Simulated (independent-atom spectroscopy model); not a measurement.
Simulated ion backscattering from a thin film (Rutherford cross sections with L'Ecuyer screening, mean atomic weights, no energy loss or resonances); ideal resolution, and atoms about as light as the ion give no peak. Conditions: 2.3 MeV ⁴He ions, scattering angle 170°.

Q: Which composition gives this spectrum?

```csv
energy (keV),relative intensity
1398,10.9
1997,25.0
2092,100.0
```

In this model the signal per atom, relative to the largest, is 0.0543 for the peak at 1398, 0.500 for the peak at 1997, 1.00 for the peak at 2092.

A. Er₄CdS₇
B. Er₂CdS₄
C. Er₂Cd₂S₃
D. Er₂Cd₃S₃

A: B. Assignments: 1398 S, 1997 Cd, 2092 Er. Intensity over signal per atom gives S 10.9/0.0543 ≈ 200, Cd 25.0/0.500 ≈ 50, Er 100.0/1.00 ≈ 100, in the ratio 4 : 1 : 2.
